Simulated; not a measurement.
CHF3 on a (110) slab of W (Im-3m (No. 229)), 3 planes, outer planes W (top) and W (bottom), 1 a cell of 28.2 Å², relaxed and still whole (its atoms last):

```xyz
17
Lattice="5.4722 0.0000 0.0000 -1.8241 5.1592 0.0000 0.0000 0.0000 24.3332" Properties=species:S:1:pos:R:3 pbc="T T T"
W     0.9120    1.2898    8.0000
W     0.0000    3.8694    8.0000
W     3.6481    1.2898    8.0000
W     2.7361    3.8694    8.0000
W     1.8249    2.5796   10.1848
W     2.7351    0.0014   10.1829
W    -0.9116    2.5793   10.1827
W    -0.0010    0.0011   10.1850
W     2.7355    3.8700   12.3698
W     3.6475    1.2910   12.3615
W    -0.0010    3.8704   12.3527
W     0.9124    1.2918   12.3802
F     0.8309    1.2592   15.5475
C     0.6857    0.0077   16.0670
F    -0.6288   -0.3030   16.0423
F     1.1003    0.0344   17.3429
H     1.2650   -0.7141   15.4712
```

The calculation used DFT PBE+D3(BJ), scalar-relativistic, plane waves, PAW. Settings: cutoff 420 eV, Γ-centred mesh 4×4×1 on the computed 17-atom cell, Gaussian smearing of 0.10 eV; no spin polarisation. A dipole correction removes the field between periodic images along c.

It binds with 0.25 eV a molecule against the clean slab and the free molecule (no zero-point or thermal terms); its shortest contact is F–W 3.17 Å. Take first-order desorption with no barrier to adsorption, no reaction on the face and an assumed prefactor of 10^13 s⁻¹.

(1) How long does a molecule stay at 573 K?

(2) Where does its peak lie in a desorption experiment heated at 1 K/s?

(3) Is this physisorption or chemisorption?

Spin polarisation was left out, and a magnetic state may lie lower.

Answers

(1) τ = ν⁻¹·exp(E/k_BT) with k_BT = 0.0494 eV: E/k_BT = 5.1, so τ ≈ 2×10^-11 s. At about one hit a site a second (10⁻⁶ mbar) the coverage is near τ × 1 s⁻¹, so a layer needs more than atmospheric pressure.

(2) The peak obeys E/(k_B·T_p²) = (ν/β)·exp(−E/k_BT_p). Solving gives T_p ≈ 93 K (E/k_BT_p = 31.0). An error of 0.1 eV in E moves it by about 37 K, and larger molecules have larger prefactors, which lowers it.

(3) The contact of 3.17 Å is 1.45 times the sum of covalent radii, and deformation and lateral interaction add up to -0.03 eV; about 0.02 e cross the plane between them. This is physisorption.

Wall-clock times, where recorded: PBE+D3(BJ) cell relaxation, 1.4 s; PBE+D3(BJ) single point (3 runs, 5 to 17 atoms), 2.3 to 14 s each; PBE+D3(BJ) relaxation (4 runs, 5 to 17 atoms), 15 s to 8.3 min each. They ran on 4 threads of Intel Xeon 6975P-C (Granite Rapids) or Intel Xeon Platinum 8488C (Sapphire Rapids). Launch command of the longest: `dft run input.yaml --threads 4 --pin off --max-ram 10240MiB --backend cpu --events-out ev --progress --plain --runs-dir out`. The times give a sense of scale, and aren't a controlled comparison. The hosts were shared with other jobs. The program was a development build.
